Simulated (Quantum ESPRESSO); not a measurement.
CsH$_{3}$O$_{2}$: field gradients at the nuclei

```xyz
6
Lattice="4.2502 0.0000 0.0000 0.0000 2.2126 4.0236 0.0000 -2.2126 4.0236" Properties=species:S:1:pos:R:3 pbc="T T T"
Cs     0.0000     0.0000     7.9291
H      2.1251     0.0000     4.4941
H      2.1251    -0.8442     2.1079
H      2.1251     0.8442     2.1079
O      2.1251     0.0000     5.4681
O      2.1251     0.0000     2.6882
```
The geometry is a computed Materials Project entry, not a measured one. It is CsH3O2 in Amm2; whether this form has been observed was not checked. Stability against distortions was not tested. Forces on the atoms reach 0.38 eV/Å at this level.

Computed: field gradients by the PAW reconstruction of the field gradient on a scalar-relativistic PBE ground state (a modified build of Quantum ESPRESSO, JTH datasets), 30 Ha, k-mesh 5×6×6 through Γ.

```
site             site symmetry  Vzz (a.u.)   η_Q   ∣C_Q∣ (MHz)
---------------  -------------  ----------  ----  ------------
Cs (atom 1)                mm2       0.250  0.51  0.20 (¹³³Cs)
H1 (atom 2)                mm2       0.392  0.05     0.26 (²H)
H2 (atoms 3, 4)              m       0.205  0.20     0.14 (²H)
O1 (atom 5)                mm2       1.062  0.44    6.39 (¹⁷O)
O2 (atom 6)                mm2      -0.989  0.87    5.95 (¹⁷O)
```

Quadrupole moments taken as inputs (sizes, barn, from the tables of PySCF and pymatgen): ¹³³Cs 0.00343, ²H 0.00286, ¹⁷O 0.0256.

Convention: |Vzz| is the largest principal value, η_Q = (Vxx − Vyy)/Vzz, |C_Q| = |eQVzz/h|. Cores are frozen. Against all-electron runs on small test molecules, this scheme's |Vzz| missed by −3 to +1 % on H, −2 to +6 % on O. Cs had no test against all-electron runs. Spin–orbit coupling is left out, a limit on Cs.
